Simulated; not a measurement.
Input:

Input:
```yaml
crystal:
  lattice:
    - [0.0, 2.46502, 2.46502]
    - [2.46502, 0.0, 2.46502]
    - [2.46502, 2.46502, 0.0]
  atoms:
    - { symbol: Pt, position: [0.0, 0.0, 0.0] }
    - { symbol: Al, position: [0.5, 0.5, 0.5] }
kpoints:
  mp_grid: { grid: [12, 12, 12] }
basis: { xc_grid: 2 }
hamiltonian:
  xc: pbesol
  pseudopotentials: { paw: { folder: ./paw }, kind: paw }
scf:
  occupations: { method: gaussian, width: 0.1 }
relax:
  f_tol: 0.02
  max_steps: 150
  cell: {}
output: { eigenvalues: true }
```

Output (shortened):

```
Pseudopotential: Pt, paw, valence charge 18
Pseudopotential: Al, paw, valence charge 3
Functional definition: PBEsol
Crystal: 2 atoms, lattice volume = 29.957 Å³
Basis set: ecut = 420 eV, 561 PW (Γ), exchange–correlation on 48×48×48 points (8 copies of the dense FFT grid, shifted against one another)
Bands: 15, of which v1, the nominal top of the filled ones, is band 11 counted from 1 (10 counted from 0)
Symmetry: 48 space group operations
Space group: Fm-3m (ITA 225), of the structure as read, at distance tolerance 3.1e-5 Å
k-points: 72 of 1728
SCF iter   1: F=—  HF=-12911.472394 eV  |F-HF|=—  |Δ(HF+E_count)|=         —  Δρ=7.92e-2  dr2=2.09e0  ethr=3.10e-3  ⟨swp⟩=4.5  Hψ=5249  notcnv=0
preconditioner: auto → Kerker (q_TF=auto, 2.571 Å⁻¹)
SCF iter   2: F=—  HF=-12910.931050 eV  |F-HF|=—  |Δ(HF+E_count)|=   5.41e-1  Δρ=2.29e-2  dr2=9.87e-2  ethr=3.10e-3  ⟨swp⟩=2.8  Hψ=2539  notcnv=0  defer=33
preconditioner: auto → none
SCF iter   3: F=—  HF=-12910.914447 eV  |F-HF|=—  |Δ(HF+E_count)|=   1.66e-2  Δρ=7.44e-3  dr2=7.19e-3  ethr=4.70e-4  ⟨swp⟩=2.2  Hψ=1721  notcnv=0  defer=33
SCF iter   4: F=—  HF=-12910.916448 eV  |F-HF|=—  |Δ(HF+E_count)|=   2.00e-3  Δρ=2.79e-4  dr2=2.52e-5  ethr=3.42e-5  ⟨swp⟩=2.4  Hψ=1613  notcnv=0  defer=33
SCF iter   5: F=—  HF=-12910.916459 eV  |F-HF|=—  |Δ(HF+E_count)|=   1.03e-5  Δρ=3.56e-5  dr2=2.37e-7  ethr=1.20e-7  ⟨swp⟩=2.3  Hψ=1551  notcnv=0  defer=33
SCF iter   6: F=-12910.916459 eV  HF=-12910.916459 eV  |F-HF|=9.56e-9  |Δ(HF+E_count)|=   7.33e-8  Δρ=5.35e-6  dr2=1.11e-8  ethr=4.76e-10  ⟨swp⟩=6.8  Hψ=4844  notcnv=0
the last iteration of the SCF fills more bands at one k-point than at another …
SCF 1 converged in 6 iterations: F = -12910.916459 eV  dr2 = 1.11e-8
relax step   1: F+E_penalty+E_count = -12910.91645853 eV  Δ(F+E_penalty+E_count) = +0.000e0 eV  max|allowed force component| = 0.0 eV/Å  Δτ_max = 0.0000 Å  P = +16.413 GPa  Ω = 29.957 Å³  (6 SCF iters, dr2 threshold 1.00e-7 eV, accepted)
Crystal: 2 atoms, lattice volume = 33.003 Å³
Basis set: ecut = 420 eV, 645 PW (Γ), exchange–correlation on 48×48×48 points (8 copies of the dense FFT grid, shifted against one another)
iter 1 solved again at ethr=1.25e-4 eV; its pass at ethr=3.10e-3 eV (dr2=2.63e-2 eV) is discarded
SCF iter   1: F=—  HF=-12911.056079 eV  |F-HF|=—  |Δ(HF+E_count)|=         —  Δρ=7.91e-3  dr2=2.70e-2  ethr=1.25e-4  ⟨swp⟩=1.0  Hψ=6681  notcnv=0
preconditioner: auto → none
SCF iter   2: F=—  HF=-12911.048930 eV  |F-HF|=—  |Δ(HF+E_count)|=   7.15e-3  Δρ=3.15e-3  dr2=2.78e-3  ethr=1.25e-4  ⟨swp⟩=1.8  Hψ=1330  notcnv=0
SCF iter   3: F=—  HF=-12911.047915 eV  |F-HF|=—  |Δ(HF+E_count)|=   1.01e-3  Δρ=4.48e-4  dr2=6.64e-5  ethr=1.32e-5  ⟨swp⟩=2.3  Hψ=1440  notcnv=0
SCF iter   4: F=—  HF=-12911.047905 eV  |F-HF|=—  |Δ(HF+E_count)|=   9.98e-6  Δρ=5.95e-5  dr2=6.74e-7  ethr=3.16e-7  ⟨swp⟩=2.2  Hψ=1506  notcnv=0
iter 5 did not close the SCF: its close was put off for the readings that it lacked (scf_convergence_deferred on its scf_iter line)
SCF iter   5: F=-12911.047905 eV  HF=-12911.047905 eV  |F-HF|=9.88e-9  |Δ(HF+E_count)|=   7.89e-8  Δρ=5.75e-6  dr2=1.05e-8  ethr=3.21e-9  ⟨swp⟩=2.7  Hψ=1787  notcnv=0
SCF iter   6: F=-12911.047905 eV  HF=-12911.047905 eV  |F-HF|=3.64e-12  |Δ(HF+E_count)|=   2.75e-9  Δρ=2.77e-7  dr2=9.97e-12  ethr=5.00e-11  ⟨swp⟩=1.3  Hψ=3214  notcnv=0
SCF 2 converged in 6 iterations: F = -12911.047905 eV  dr2 = 9.97e-12
relax step   2: F+E_penalty+E_count = -12911.04790524 eV  Δ(F+E_penalty+E_count) = -1.314e-1 eV  max|allowed force component| = 0.0 eV/Å  Δτ_max = 0.0000 Å  P = -1.009 GPa  Ω = 33.003 Å³  energy of the carried Pulay correction = -8.545e-4 eV  (6 SCF iters, …
Crystal: 2 atoms, lattice volume = 32.810 Å³
iter 1 solved again at ethr=3.67e-7 eV; its pass at ethr=3.10e-3 eV (dr2=7.71e-5 eV) is discarded
SCF iter   1: F=—  HF=-12911.048682 eV  |F-HF|=—  |Δ(HF+E_count)|=         —  Δρ=4.89e-4  dr2=1.04e-4  ethr=3.67e-7  ⟨swp⟩=2.0  Hψ=6328  notcnv=0
preconditioner: auto → none
SCF iter   2: F=—  HF=-12911.048662 eV  |F-HF|=—  |Δ(HF+E_count)|=   2.08e-5  Δρ=1.88e-4  dr2=9.75e-6  ethr=3.67e-7  ⟨swp⟩=2.5  Hψ=1471  notcnv=0
SCF iter   3: F=—  HF=-12911.048658 eV  |F-HF|=—  |Δ(HF+E_count)|=   3.67e-6  Δρ=3.21e-5  dr2=3.64e-7  ethr=4.64e-8  ⟨swp⟩=2.0  Hψ=1451  notcnv=0
iter 4 did not close the SCF: its close was put off for the readings that it lacked (scf_convergence_deferred on its scf_iter line)
SCF iter   4: F=-12911.048658 eV  HF=-12911.048658 eV  |F-HF|=4.11e-10  |Δ(HF+E_count)|=   1.05e-7  Δρ=3.47e-6  dr2=2.09e-9  ethr=1.73e-9  ⟨swp⟩=2.2  Hψ=1499  notcnv=0
iter 5 did not close the SCF: its close was put off for the readings that it lacked (scf_convergence_deferred on its scf_iter line)
SCF iter   5: F=-12911.048658 eV  HF=-12911.048658 eV  |F-HF|=1.64e-11  |Δ(HF+E_count)|=  3.95e-10  Δρ=3.27e-7  dr2=1.98e-11  ethr=9.94e-12  ⟨swp⟩=2.7  Hψ=1819  notcnv=0
SCF iter   6: F=-12911.048658 eV  HF=-12911.048658 eV  |F-HF|=0.00e0  |Δ(HF+E_count)|=  9.09e-12  Δρ=1.57e-8  dr2=5.39e-14  ethr=1.00e-12  ⟨swp⟩=1.0  Hψ=2448  notcnv=0
SCF 3 converged in 6 iterations: F = -12911.048658 eV  dr2 = 5.39e-14
relax step   3: F+E_penalty+E_count = -12911.04865776 eV  Δ(F+E_penalty+E_count) = -7.525e-4 eV  max|allowed force component| = 0.0 eV/Å  Δτ_max = 0.0000 Å  P = -0.150 GPa  Ω = 32.810 Å³  energy of the carried Pulay correction = -8.028e-4 eV  (6 SCF iters, …
Crystal: 2 atoms, lattice volume = 32.776 Å³
iter 1 solved again at ethr=1.07e-8 eV; its pass at ethr=3.10e-3 eV (dr2=2.24e-6 eV) is discarded
SCF iter   1: F=—  HF=-12911.048677 eV  |F-HF|=—  |Δ(HF+E_count)|=         —  Δρ=8.47e-5  dr2=3.13e-6  ethr=1.07e-8  ⟨swp⟩=2.0  Hψ=6307  notcnv=0
preconditioner: auto → none
SCF iter   2: F=—  HF=-12911.048682 eV  |F-HF|=—  |Δ(HF+E_count)|=   5.50e-6  Δρ=3.27e-5  dr2=2.94e-7  ethr=1.07e-8  ⟨swp⟩=2.5  Hψ=1476  notcnv=0
iter 3 did not close the SCF: its close was put off for the readings that it lacked (scf_convergence_deferred on its scf_iter line)
SCF iter   3: F=-12911.048682 eV  HF=-12911.048682 eV  |F-HF|=9.44e-9  |Δ(HF+E_count)|=   1.11e-7  Δρ=5.55e-6  dr2=1.09e-8  ethr=1.40e-9  ⟨swp⟩=2.0  Hψ=1452  notcnv=0
iter 4 did not close the SCF: its close was put off for the readings that it lacked (scf_convergence_deferred on its scf_iter line)
SCF iter   4: F=-12911.048682 eV  HF=-12911.048682 eV  |F-HF|=7.28e-12  |Δ(HF+E_count)|=   3.12e-9  Δρ=6.02e-7  dr2=6.34e-11  ethr=5.19e-11  ⟨swp⟩=2.2  Hψ=1495  notcnv=0
iter 5 did not close the SCF: its close was put off for the readings that it lacked (scf_convergence_deferred on its scf_iter line)
SCF iter   5: F=-12911.048682 eV  HF=-12911.048682 eV  |F-HF|=0.00e0  |Δ(HF+E_count)|=  7.28e-12  Δρ=5.36e-8  dr2=5.67e-13  ethr=1.00e-12  ⟨swp⟩=1.2  Hψ=1113  notcnv=0
SCF iter   6: F=-12911.048682 eV  HF=-12911.048682 eV  |F-HF|=9.09e-12  |Δ(HF+E_count)|=    0.00e0  Δρ=3.42e-9  dr2=1.11e-15  ethr=1.00e-12  ⟨swp⟩=1.0  Hψ=2448  notcnv=0
SCF 4 converged in 6 iterations: F = -12911.048682 eV  dr2 = 1.11e-15
relax step   4: F+E_penalty+E_count = -12911.04868219 eV  Δ(F+E_penalty+E_count) = -2.443e-5 eV  max|allowed force component| = 0.0 eV/Å  Δτ_max = 0.0000 Å  P = +0.002 GPa  Ω = 32.776 Å³  energy of the carried Pulay correction = -7.938e-4 eV  (6 SCF iters, …
Crystal: 2 atoms, lattice volume = 32.776 Å³
Basis set: ecut = 420 eV, 645 PW (Γ), exchange–correlation on 50×50×50 points (8 copies of the dense FFT grid, shifted against one another)
iter 1 solved again at ethr=7.45e-8 eV; its pass at ethr=3.10e-3 eV (dr2=1.57e-5 eV) is discarded
SCF iter   1: F=—  HF=-12911.049284 eV  |F-HF|=—  |Δ(HF+E_count)|=         —  Δρ=1.14e-3  dr2=1.01e-5  ethr=7.45e-8  ⟨swp⟩=3.0  Hψ=8324  notcnv=0
preconditioner: auto → none
SCF iter   2: F=—  HF=-12911.049449 eV  |F-HF|=—  |Δ(HF+E_count)|=   1.66e-4  Δρ=5.72e-4  dr2=2.46e-6  ethr=4.82e-8  ⟨swp⟩=1.0  Hψ=1080  notcnv=0
SCF iter   3: F=—  HF=-12911.049501 eV  |F-HF|=—  |Δ(HF+E_count)|=   5.11e-5  Δρ=1.17e-5  dr2=1.33e-8  ethr=1.17e-8  ⟨swp⟩=1.0  Hψ=1080  notcnv=0
SCF iter   4: F=—  HF=-12911.049501 eV  |F-HF|=—  |Δ(HF+E_count)|=   1.17e-8  Δρ=1.21e-6  dr2=1.99e-10  ethr=6.35e-11  ⟨swp⟩=2.4  Hψ=1626  notcnv=0
iter 5 did not close the SCF: its close was put off for the readings that it lacked (scf_convergence_deferred on its scf_iter line)
SCF iter   5: F=-12911.049501 eV  HF=-12911.049501 eV  |F-HF|=9.09e-12  |Δ(HF+E_count)|=  8.55e-11  Δρ=3.85e-7  dr2=1.52e-11  ethr=1.00e-12  ⟨swp⟩=2.4  Hψ=1728  notcnv=0
SCF iter   6: F=-12911.049501 eV  HF=-12911.049501 eV  |F-HF|=3.64e-12  |Δ(HF+E_count)|=  7.28e-12  Δρ=1.51e-8  dr2=1.91e-14  ethr=1.00e-12  ⟨swp⟩=3.6  Hψ=4008  notcnv=0
SCF 5 converged in 6 iterations: F = -12911.049501 eV  dr2 = 1.91e-14
relax step   5: F+E_penalty+E_count = -12911.04950055 eV  Δ(F+E_penalty+E_count) = -8.184e-4 eV  max|allowed force component| = 0.0 eV/Å  Δτ_max = 0.0000 Å  P = +0.009 GPa  Ω = 32.776 Å³  stress off target by 9.09e-3 GPa  SCF on the basis re-selected at this …
basis re-selected at this cell: Δ(F+E_penalty+E_count) = -8.184e-4 eV, ΔP = +0.007 GPa vs the last step
the relaxation is at rest under the 48 symmetry operations that the run kept from its start: a minimum is not shown …
SCF converged after 6 iterations
Free energy (F): -12911.049501 eV
Harris-Foulkes:  -12911.049501 eV  (|F-HF|=3.64e-12)
Internal energy: -12911.048405 eV  (E = F + TS)
E sigma→0 (E₀):  -12911.048953 eV
Entropy (-TS):   -0.001095 eV (-0.548 meV/atom)
Fermi energy:    14.023814 eV
--- Per-component energies (eV) ---
  E_band       = -264.843279
  E_kinetic    = 623.827498
  E_local      = -2219.539911  (includes V_loc(G=0)·N_el)
  E_nonlocal   = 217.900017
  E_hartree    = 870.676906
  E_xc         = -269.498919
  E_vxc        = -301.633261  (∫ρ·V_xc dr)
  E_paw        = -9804.108165  (= ΣΔE_a)
  E_vpaw       = -326.752556  (= ΣTr[D̂ρ^β])
  E_aug_tail   = 0.001127  (compensation charges beyond the density's cutoff)
  E_ewald      = -2330.613129
  E_core_change = 0.306170  (= ΣΔE_core)
  E_smearing   = -0.001095  (= −TS)
  E_closure    = 0.000000  (closes the sum)
  Σ components = -12911.049501   (vs F -12911.049501, Δ=0.00e0)
  [band-id]    e_kinetic+e_local+e_nonlocal+2·e_hartree+e_vxc+e_vpaw+e_augmentation_tail = -264.843275   (vs E_band -264.843279, Δ=3.84e-6)
--- Forces (eV/Å), atoms counted from 1 ---
  atom   1  Pt     0.00000000     0.00000000     0.00000000
  atom   2  Al     0.00000000     0.00000000     0.00000000
  max |Σ_I F_I| component: 0.0 eV/Å
--- Stress (GPa, compression-positive) ---
        0.009088       0.000000       0.000000
        0.000000       0.009088       0.000000
        0.000000       0.000000       0.009088
  P = ⅓ Tr σ = 0.0091 GPa (0.091 kbar)
--- Band table (eV; the first three rows and the last of 72) ---
  k-point 0: bands = ["-84.2265", "-38.3696", "-38.3696", "-38.3696", "3.9927", "10.5276", "10.5276", "10.5276", "10.6432", "10.6432", "19.7198", "19.7198", "19.7198", "23.8583", "26.6167"]
  k-point 1: bands = ["-84.2265", "-38.3711", "-38.3699", "-38.3699", "4.1319", "10.4676", "10.5341", "10.5341", "10.6444", "10.6444", "19.1583", "19.8635", "19.8635", "23.7212", "26.3799"]
  k-point 2: bands = ["-84.2264", "-38.3752", "-38.3706", "-38.3706", "4.5434", "10.3015", "10.3868", "10.3868", "10.8287", "10.8287", "17.8018", "20.2389", "20.2389", "23.1719", "25.5731"]
  k-point 71: bands = ["-84.2259", "-38.3844", "-38.3844", "-38.3789", "7.9413", "9.8542", "9.8542", "10.0262", "12.1929", "12.6307", "14.2782", "14.2782", "15.7898", "25.0174", "25.0174"]
--- Relaxed structure (4 steps of the walk, 4 accepted, 1 SCFs on fresh bases) ---
  F+E_penalty+E_count = -12911.04950055 eV   max|allowed force component| = 0.0 eV/Å   (the final SCF, on the basis selected at the relaxed cell)
  cell:  # Å, volume = 32.7761 Å³
    - [0.0, 2.5400505040058476, 2.5400505040058476]
    - [2.5400505040058476, 0.0, 2.5400505040058476]
    - [2.5400505040058476, 2.5400505040058476, 0.0]
  atoms:
    - { symbol: Pt, position: [0.0, 0.0, 0.0] }
    - { symbol: Al, position: [0.5, 0.5, 0.5] }
```

Cost: about 20 core-seconds (a rough figure) on shared cores.

The start of the workflow was typed in or built on a structure type; neither database checked (COD, Materials Project) lists it. Whether it is the stable phase at ambient conditions was not checked. The PBEsol relaxation kept the symmetry of its start; whether a distortion lowers the energy is not shown. The run is not spin-polarised. Spin–orbit coupling is left out wherever it is not named.

Potentials: the earlier of the program's two PAW sets. The files were generated under PBE; for other functionals the program regenerates the frozen cores, and for LDA and PBEsol the local potential too.

The program is a plane-wave DFT code.
